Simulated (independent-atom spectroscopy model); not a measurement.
# Ion backscattering of NaVCdO₄

Material: NaVCdO₄, density 4.504 g/cm³ (from a cell in the Crystallography Open Database). Simulated ion backscattering from a thin film (Rutherford cross sections with L'Ecuyer screening, mean atomic weights, no energy loss or resonances); ideal resolution, and atoms about as light as the ion give no peak.

Conditions: 1 MeV ⁴He ions, scattering angle 160°.

```
energy (keV)  assignment  relative intensity  kinematic factor  cross section (b/sr)
         371           O                10.0            0.3708                 0.312
         505          Na                 5.0            0.5053                 0.628
         737           V                23.0            0.7368                  2.86
         871          Cd               100.0            0.8709                  12.4
```

Problem. How do the shares of the listed intensity compare with the atomic fractions?

Solution. Cd: 72.4 % of the intensity, 14.3 % of the atoms; V: 16.7 % of the intensity, 14.3 % of the atoms; O: 7.3 % of the intensity, 57.1 % of the atoms; Na: 3.7 % of the intensity, 14.3 % of the atoms. The Rutherford cross section grows roughly as Z².
